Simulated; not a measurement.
SiGeBN:
```
SiGeBN
1.0
    1.63209     0.94229     5.44227
   -1.63209     0.94229     5.44227
    0.00000    -1.88458     5.44227
B N Ge Si
1 1 1 1
Direct
  0.01134   0.01134   0.01134
  0.10932   0.10932   0.10932
  0.49140   0.49140   0.49140
  0.63797   0.63797   0.63797
```

Relaxed with PBE+D3(BJ). Special points in fractions of this cell's reciprocal vectors: Γ (0.000, 0.000, 0.000); T (0.500, 0.500, 0.500); H2 (0.813, 0.187, 0.500); H0 (0.500, -0.187, 0.187); L (0.500, 0.000, 0.000); S0 (0.343, -0.343, 0.000); S2 (0.657, 0.000, 0.343); F (0.500, 0.000, 0.500).

### Question
List the band energies nearest the Fermi level at these points for DFT-PBE+D3(BJ) with PAW potentials.

### Answer
In eV from the Fermi level; about four levels below and three above (degenerate sets whole), none deeper than 8.9 eV; points with the same levels are listed once.

```csv
k,below,above
Γ,-4.56 -4.56 -2.55 -1.65,0.82 0.82 4.12 4.12
T,-7.49 -5.77 -4.55 -4.55,0.09 0.58 0.58
H2,-6.74 -5.12 -4.41 -2.90,1.18 1.86 3.18
L,-6.21 -5.78 -5.06 -1.47,0.63 2.78 3.44
S0,-6.84 -5.02 -4.65 -2.94,1.09 2.50 2.90
F,-5.08 -2.31 -0.99 -0.74,0.82 3.30 4.22
```

Space group R3m. The start of the workflow was typed in or built on a structure type; neither database checked (COD, Materials Project) lists it. Its standing as an ambient phase is unchecked. The PBE+D3(BJ) relaxation kept the symmetry of its start; whether a distortion lowers the energy is not shown. Its formation energy is positive at this level, so the cell may be metastable or incomplete. Spin–orbit coupling is left out wherever it is not named.

Potentials: the earlier of the program's two PAW sets.
